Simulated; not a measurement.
**Question.** CdSe (rock salt, Fm-3m) is relaxed with PBE in a plane-wave PAW code. What lattice parameters of the conventional cell result?

**Answer.** a = 5.737 Å.

**Question.** Is it a metal or does it have a gap at this level?

**Answer.** No gap at this level.

This is a known high-pressure phase of the composition, computed here at zero pressure and temperature. The PBE relaxation kept the symmetry of its start; of distortions, only those at the zone centre were tested. Spin–orbit coupling is left out wherever it is not named.

Potentials: the later of the program's two PAW sets.
